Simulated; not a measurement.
Bi:
```yaml
crystal:
  lattice:
    - [2.26273, 1.30639, 3.88287]
    - [-2.26273, 1.30639, 3.88287]
    - [0.00000, -2.61278, 3.88287]
  atoms:
    - { symbol: Bi, position: [0.23669, 0.23669, 0.23669] }
    - { symbol: Bi, position: [0.76331, 0.76331, 0.76331] }
```

Relaxed with PBEsol. Special points in fractions of this cell's reciprocal vectors: Γ (0.000, 0.000, 0.000); T (0.500, 0.500, 0.500); H2 (0.758, 0.242, 0.500); H0 (0.500, -0.242, 0.242); L (0.500, 0.000, 0.000); S0 (0.371, -0.371, 0.000); S2 (0.629, 0.000, 0.371); F (0.500, 0.000, 0.500).

Question: List the band energies nearest the Fermi level at these points for PBEsol in a plane-wave PAW code.

Answer: In eV from the Fermi level; about four levels below and three above (degenerate sets whole), none deeper than 8.9 eV; points with the same levels are listed once.

```tsv
k	below	above
Γ	-7.41 -1.51 -1.24 -1.24	2.73 3.05 3.05
T	-0.85 -0.53 -0.53	0.53 0.53 0.57
H2	-4.20 -4.14 -0.30	0.67 5.09 5.10
L	-1.17 -1.03 -0.28 -0.26	0.38 0.81 7.65
S0	-4.51 -2.55 -2.54	3.08 3.17 4.61
F	-4.87 -3.13 -2.99	2.40 5.05 5.40
```

Space group R-3m (A7 (α-As type)). Symmetry was held in the PBEsol relaxation; of distortions, only those at the zone centre were tested. The Fermi level of a semimetal is unsure by some 0.05 eV on such meshes. Spin–orbit coupling is left out wherever it is not named.

Potentials: the earlier of the program's two PAW sets. The files were generated under PBE; for other functionals the program regenerates the frozen cores, and for LDA and PBEsol the local potential too.
